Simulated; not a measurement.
Level of theory: DFT PBE, scalar-relativistic, plane waves, PAW. All cells share a 420 eV cutoff and Γ-centred k meshes spaced at most 0.3 Å⁻¹ (0.19 for metals, 2π included).

Temperature and zero-point effects are left out. Only the structures computed here compete, so a lower one can exist. The k mesh leaves about 4 meV/atom of noise in metals. Spin–orbit coupling is left out. No run is spin-polarised.

5 distinct structures were compared, and only named types are asked about.

Question: Which is lower for TaRu, the CuPt (L1_1) or the CuAu (L1_0) structure, and by how much?

Answer: The CuAu (L1_0) structure, by 292 meV/atom. It takes 16.0 Å³/atom against 16.4.

Question: Which is lower for TaRu, the CuAu (L1_0) or the caesium chloride structure, and by how much?

Answer: The CuAu (L1_0) structure, by 37 meV/atom. It takes 16.0 Å³/atom against 16.0.

Question: Which is lower for TaRu, the tungsten carbide or the CuAu (L1_0) structure, and by how much?

Answer: The CuAu (L1_0) structure, by 451 meV/atom. It takes 16.0 Å³/atom against 18.4.

Time and hardware: 10 of the runs behind this (PBE cell relaxation; inputs of 2 to 30 atoms) needed 11 s to 18 min of wall time each (median 3.3 min), on 1 to 4 threads of various Arm Neoverse and Intel Xeon processors (where recorded). Some hosts were shared with other jobs. The program was a development build.
